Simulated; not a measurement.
Relaxed CsSnBr3 (cubic perovskite):

```xyz
5
Lattice="5.7645 0.0000 0.0000 0.0000 5.7645 0.0000 0.0000 0.0000 5.7645" Properties=species:S:1:pos:R:3 pbc="T T T"
Cs     0.0000     0.0000     0.0000
Sn     2.8823     2.8823     2.8823
Br     0.0000     2.8823     2.8823
Br     2.8823     2.8823     0.0000
Br     2.8823     0.0000     2.8823
```

In this cell atom 5 (Br, nearest neighbour Sn at 2.882 Å; its periodic images, 5.8 Å or more away, move with it) is moved by u·(0.707, 0.707, 0.000) + v·(0.000, 0.000, 1.000); the rest is frozen.

Level of theory: PBEsol (plane waves to 420 eV, PAW, scalar-relativistic). k mesh 5×5×5 (Γ-centred), Fermi-Dirac smearing 0.05 eV. The energy includes the smearing's −TS. Fu and Fv are the components of the force on the atom. On this mesh the relaxed cell isn't quite at rest: it carries a pressure of -0.1 GPa (compression positive) at the zero of the scan. The mesh misses the R point, where the band edges lie, so the smallest energies on the map may shift on a denser mesh. The cubic perovskite is the phase that CsSnBr3 takes around and above room temperature; on cooling it distorts. CsSnBr3 was relaxed with its symmetry unable to fall. The zero of ΔE is the undisplaced structure. Axes are in Å.

ΔE (meV/cell), with u across and v down:

```tsv
v \ u	-0.950	-0.475	0.000	0.475	0.950
-0.950	1211	452	255	452	1211
-0.475	1006	197	48	197	1006
0.000	1044	149	0	149	1044
0.475	1006	197	48	197	1006
0.950	1211	452	255	452	1211
```

Fv (eV/Å), with u across and v down:

```
v \ u   -0.950  -0.475  0.000  0.475  0.950
------  ------  ------  -----  -----  -----
-0.950    1.11    0.92   0.72   0.92   1.11
-0.475   -0.03    0.25   0.22   0.25  -0.03
0.000     0.00    0.00   0.00   0.00   0.00
0.475     0.03   -0.25  -0.22  -0.25   0.03
0.950    -1.11   -0.92  -0.72  -0.92  -1.11
```

Summary:

| Quantity | Value |
|---|---|
| Lowest place on the grid | u = 0.000 Å, v = 0.000 Å (0 meV/cell) |
| Highest place on the grid, met at several equal points | u = -0.950 Å, v = -0.950 Å; u = 0.950 Å, v = -0.950 Å; u = -0.950 Å, v = 0.950 Å; u = 0.950 Å, v = 0.950 Å (1211 meV/cell) |

The 25 points together took around 10 core-minutes (rough).

(For displaced atoms, the force is minus the slope of the energy, and its curvature is a force constant, which sets phonon frequencies.)
